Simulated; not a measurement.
A relaxed cell of KDyBr3 is given with its symmetry left out. The cell was found from a structure generator's guess, not taken from experiment.

These are results of an electronic-structure code, DFT PBE, scalar-relativistic, plane waves, PAW, and for the lanthanide a 4f-in-core norm-conserving potential, not measurements. Cutoff 630 eV, Γ-centred mesh, Gaussian smearing, no spin polarisation.

```xyz
5
Lattice="3.2841 1.8961 5.2838 -3.2841 1.8961 5.2838 0.0000 -3.7922 5.2838" Properties=species:S:1:pos:R:3 pbc="T T T"
K     0.0000    0.0000    0.0000
Dy    0.0000    0.0000    7.9257
Br    0.0000   -1.8961    2.6419
Br    1.6421    0.9481    2.6419
Br   -1.6421    0.9481    2.6419
```

The zero of energy is the elements' standard structures at the same level; no fitted shifts are applied. The references include crystalline Br.

Q: Find its symmetry and describe it.

A: R-3m (No. 166). Conventional cell: a = 6.568 Å, c = 15.851 Å. Around K lie 6 Br at 3.25 Å; around Dy lie 6 Br at 3.28 Å; Br is surrounded by 2 K at 3.25 Å, 4 Br at 3.28 Å and 2 Dy at 3.28 Å.

Q: What is its formation energy per atom?

A: −0.86 eV/atom.

Q: Is it a metal?

A: Yes, bands cross the Fermi level on the 6×6×6 mesh.

The last run used a 6×6×6 mesh for its 5-atom cell and Gaussian smearing of 0.10 eV. An odd number of valence electrons (the lanthanide is held trivalent, its 4f shell in the core) allows no gap without spin; another valence of the lanthanide, a larger cell or a magnetic state could open one. The cell is a metal run without spin; a magnetic state may lie lower. The reference form of Br is held partly by dispersion forces, which this level lacks. Symmetry constrained the relaxation, so the result can be a saddle point. Another cell of KDyBr3 relaxed alike, in Pm-3m, lies 0.67 eV/atom lower, so this cell isn't the stable form at this level.

The lanthanide is trivalent by construction, without f bands, f moments or other valences. The reference runs of the other elements, and any phases without the lanthanide, used 420 eV, which shifts energies against them by under 10 meV/atom. The lanthanide's reference is the lowest of its hcp, dhcp and fcc cells.

Wall-clock times with 5 atoms in the input, where recorded: PBE single point, 5.1 s; PBE cell relaxation (3 runs), 28 s to 1.8 min each. They ran on one thread of Arm Neoverse V1. Launch command: `dft run input.yaml --threads 1 --pin off --max-ram 2560MiB --backend cpu --events-out ev --progress --plain --runs-dir out`. This isn't a like-for-like benchmark. The hosts were shared, and the program was a development build.
